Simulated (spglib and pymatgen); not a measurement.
Simulated powder pattern, Co Kα, λ = 1.79026 Å (kinematic, ideal powder, no thermal factors, no anomalous dispersion; the 14 strongest lines at most, above 1 %, up to 2θ = 90°):

| 2θ (°) | I/Imax (%) |
|---|---|
| 29.68 | 2.3 |
| 34.04 | 17 |
| 34.32 | 100 |
| 42.48 | 20 |
| 45.78 | 1.3 |
| 55.52 | 36 |
| 61.10 | 20 |
| 61.64 | 13 |
| 71.66 | 4.4 |
| 72.32 | 9.2 |
| 72.48 | 26 |
| 87.01 | 6.1 |

Problem. Pick the candidate that matches the pattern.
A) ZnS, F-43m (No. 216), a = b = c = 5.3874 Å, α = β = γ = 90.00°
B) Ge2Pt, Pnnm (No. 58), a = 5.7411 Å, b = 6.2216 Å, c = 2.9888 Å, α = β = γ = 90.00°
C) PtS, P4₂/mmc (No. 131), a = b = 3.4945 Å, c = 6.1163 Å, α = β = γ = 90.00°
D) CdS, F-43m (No. 216), a = b = c = 5.8859 Å, α = β = γ = 90.00°

Solution. C, PtS, P4₂/mmc (No. 131), a = b = 3.4945 Å, c = 6.1163 Å, α = β = γ = 90.00°

Other candidates: CdS, DFT-relaxed, Materials Project mp-2469; Ge2Pt, DFT-relaxed, Materials Project mp-1543; ZnS, DFT-relaxed, Materials Project mp-10695.

Structure: Materials Project mp-288, relaxed with DFT. Analysis: spglib and pymatgen, 0.01 Å.
